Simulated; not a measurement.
AlC₆:
```yaml
crystal:
  lattice:
    - [4.24684, 0.00000, 0.00000]
    - [-2.12342, 3.67787, 0.00000]
    - [0.00000, 0.00000, 5.27422]
  atoms:
    - { symbol: C, position: [0.33364, 0.33364, 0.00000] }
    - { symbol: C, position: [0.33364, 0.00000, 0.00000] }
    - { symbol: C, position: [0.00000, 0.66636, 0.00000] }
    - { symbol: C, position: [0.00000, 0.33364, 0.00000] }
    - { symbol: C, position: [0.66636, 0.00000, 0.00000] }
    - { symbol: C, position: [0.66636, 0.66636, 0.00000] }
    - { symbol: Al, position: [0.00000, 0.00000, 0.50000] }
```

This is the LDA-relaxed structure.

**Question.** All from plane-wave PAW LDA, unless another level is named. Estimate the highest zone-centre frequency.

**Answer.** 1452 cm⁻¹.

**Question.** Give the bulk modulus (Birch–Murnaghan fit).

**Answer.** 31.5 GPa.

Space group P6/mmm. The start of the workflow was typed in or built on a structure type; neither database checked (COD, Materials Project) lists it. Whether it is the stable phase at ambient conditions was not checked. The cell was relaxed with LDA under the symmetry of its start; its stability against distortions is not shown here. The volume moved by 19 % from the start of the relaxation. Its formation energy is positive at this level, so the cell may be metastable or incomplete. A crystal of weakly bound units computed without a dispersion correction: the cell and the soft elastic constants depend strongly on that. As this level gives no gap, phonon frequencies hold no LO–TO term and depend on the k-mesh and smearing (Fermi–Dirac, 0.1 eV here).

Potentials: the earlier of the program's two PAW sets. The files were generated under PBE; for other functionals the program regenerates the frozen cores, and for LDA and PBEsol the local potential too.
